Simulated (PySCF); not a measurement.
## Data sheet of CH3Be (SMILES [Be][CH3], multiplicity 2)

**Molecular properties.** Dipole moment: 0.22 D (B3LYP/def2-TZVPD, PySCF) [1]. Dipole moment: 0.24 D (CAM-B3LYP/def2-TZVPD, PySCF) [1]. Dipole moment: 0.26 D (M06-2X/def2-TZVPD, PySCF) [2]. Dipole moment: 0.37 D (PBE/def2-TZVPD, PySCF) [2]. Dipole moment: 0.33 D (r2SCAN/def2-TZVPD, PySCF) [2]. Mean static polarisability: 45.7 bohr³ (B3LYP/def2-TZVPD, PySCF) [1]. Mean static polarisability: 44.7 bohr³ (CAM-B3LYP/def2-TZVPD, PySCF) [1]. Mean static polarisability: 44.2 bohr³ (M06-2X/def2-TZVPD, PySCF) [2]. Mean static polarisability: 47.7 bohr³ (PBE/def2-TZVPD, PySCF) [2]. Mean static polarisability: 46.3 bohr³ (r2SCAN/def2-TZVPD, PySCF) [2].

[1] gas phase, geometry TPSSh-D3(BJ)/def2-TZVPD. [2] gas phase, geometry PBE-D3(BJ)/def2-TZVPD.

Each value carries the errors of the level beside it; levels differ from row to row.
